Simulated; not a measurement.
Input and command of a calculation (plane waves; scalar-relativistic PAW potentials unless the input names others):

```yaml
crystal:
  lattice:
    - [-1.43478944, 1.43478944, 2.13100185]
    - [1.43478944, -1.43478944, 2.13100185]
    - [1.43478944, 1.43478944, -2.13100185]
  atoms:
    - { symbol: C, position: [0.75, 0.25, 0.5] }
    - { symbol: C, position: [0.0, 0.0, 0.0] }
    - { symbol: Se, position: [0.6733980466, 0.625, 0.5483980466] }
    - { symbol: Se, position: [0.375, 0.9233980466, 0.0483980466] }
    - { symbol: Se, position: [0.875, 0.3266019534, 0.9516019534] }
    - { symbol: Se, position: [0.0766019534, 0.125, 0.4516019534] }
basis:
  ecutwfc: 420
kpoints:
  mp_grid: { grid: [8, 8, 8] }
hamiltonian:
  xc: pbe
scf:
  occupations: { method: gaussian, width: 0.02 }
  max_iter: 50
output:
  forces: true
  eigenvalues: true
  stress: true
```

```bash
dft run input.yaml --threads 1 --pin off --max-ram 2560MiB --backend cpu --events-out ev --progress --plain --runs-dir out
```

Abridged log:
```
Basis set: ecut = 420 eV, 331 PW (Γ), exchange–correlation on 40×40×40 points (8 copies of the dense FFT grid, shifted against one another)
Bands: 44, of which v1, the nominal top of the filled ones, is band 36 counted from 1 (35 counted from 0)
Symmetry: 8 space group operations
k-points: 59 of 512 (time reversal used)
SCF iter   1: F=—  HF=-23389.536525 eV  |F-HF|=—  |Δ(HF+E_count)|=         —  Δρ=4.15e0  dr2=3.10e3  ethr=1.77e-3  ⟨swp⟩=66.8  Hψ=63999  notcnv=0  defer=139
SCF iter   2: F=—  HF=-21966.485995 eV  |F-HF|=—  |Δ(HF+E_count)|=    1.42e3  Δρ=1.15e0  dr2=7.98e1  ethr=1.77e-3  ⟨swp⟩=14.5  Hψ=21742  notcnv=0  defer=192
SCF iter   3: F=—  HF=-21954.012070 eV  |F-HF|=—  |Δ(HF+E_count)|=    1.25e1  Δρ=5.34e-1  dr2=1.42e1  ethr=1.77e-3  ⟨swp⟩=9.6  Hψ=8427  notcnv=0  defer=175
SCF iter   4: F=—  HF=-21955.617785 eV  |F-HF|=—  |Δ(HF+E_count)|=    1.61e0  Δρ=2.28e-1  dr2=2.81e0  ethr=1.77e-3  ⟨swp⟩=7.1  Hψ=7274  notcnv=0  defer=162
SCF iter   5: F=—  HF=-21955.642158 eV  |F-HF|=—  |Δ(HF+E_count)|=   2.44e-2  Δρ=5.15e-2  dr2=1.40e-1  ethr=1.77e-3  ⟨swp⟩=6.9  Hψ=6238  notcnv=0  defer=158
SCF iter   6: F=—  HF=-21955.636665 eV  |F-HF|=—  |Δ(HF+E_count)|=   5.49e-3  Δρ=8.71e-3  dr2=4.15e-3  ethr=1.95e-4  ⟨swp⟩=4.8  Hψ=6382  notcnv=0  defer=157
SCF iter   7: F=—  HF=-21955.640336 eV  |F-HF|=—  |Δ(HF+E_count)|=   3.67e-3  Δρ=9.06e-4  dr2=7.73e-5  ethr=5.76e-6  ⟨swp⟩=5.3  Hψ=9297  notcnv=0  defer=91
automatic band count: iteration 7 solves 43 bands in place of 44: the levels show a gap, and the empty bands left out lie too high to hold charge; the band table lists the bands solved (type scf.n_extra_bands for more)
SCF iter   8: F=—  HF=-21955.640393 eV  |F-HF|=—  |Δ(HF+E_count)|=   5.72e-5  Δρ=2.08e-4  dr2=2.34e-6  ethr=1.07e-7  ⟨swp⟩=5.1  Hψ=7307  notcnv=0  defer=90
SCF iter   9: F=—  HF=-21955.640395 eV  |F-HF|=—  |Δ(HF+E_count)|=   1.85e-6  Δρ=7.97e-5  dr2=4.77e-7  ethr=3.24e-9  ⟨swp⟩=5.0  Hψ=7540  notcnv=0  defer=90
SCF iter  10: F=-21955.640395 eV  HF=-21955.640395 eV  |F-HF|=1.92e-8  |Δ(HF+E_count)|=   1.15e-7  Δρ=2.12e-5  dr2=3.08e-8  ethr=1.39e-10  ⟨swp⟩=29.7  Hψ=34909  notcnv=0
SCF 1 converged in 10 iterations: F = -21955.640395 eV  dr2 = 3.08e-8
SCF converged after 10 iterations
Free energy (F): -21955.640395 eV
Harris-Foulkes:  -21955.640395 eV  (|F-HF|=1.92e-8)
Internal energy: -21955.640114 eV  (E = F + TS)
E sigma→0 (E₀):  -21955.640255 eV
Entropy (-TS):   -0.000281 eV (-0.047 meV/atom)
Fermi energy:    74.059616 eV
--- Forces (eV/Å), atoms counted from 1 ---
  atom   1  C      0.00000000     0.00000000     0.00000000
  atom   2  C      0.00000000     0.00000000     0.00000000
  atom   3  Se     0.00000000  -163.97036576     0.00000000
  atom   4  Se  -163.97036576     0.00000000     0.00000000
  atom   5  Se   163.97036576     0.00000000     0.00000000
  atom   6  Se     0.00000000   163.97036576     0.00000000
--- Stress (GPa, compression-positive) ---
     6799.203816       0.000000       0.000000
        0.000000    6799.203816       0.000000
        0.000000       0.000000    5911.590193
  P = ⅓ Tr σ = 6503.3326 GPa (65033.326 kbar)
```

Task: The run was meant for a cell not far from equilibrium. What should be changed?

Result: The fault is a lattice far too small (lattice vectors times 0.529). Setting it back cures it. The run converged all the same, with an energy at zero smearing 69.7 eV/atom above the reference's, pressure 6503.33 GPa, largest force 163.970 eV/Å, no gap on the mesh, so convergence alone doesn't show that an input is right. A reference run of the cell with lattice vectors -2.7114 2.7114 4.0270; 2.7114 -2.7114 4.0270; 2.7114 2.7114 -4.0270 Å and the atoms in their places converged, and the end of its own relaxation has pressure 0.01 GPa, largest force 0.001 eV/Å, gap on the mesh 0.75 eV.

Time: 21 s on 1 thread of Arm Neoverse V1, with other jobs on the host, peak memory 0.32 GiB.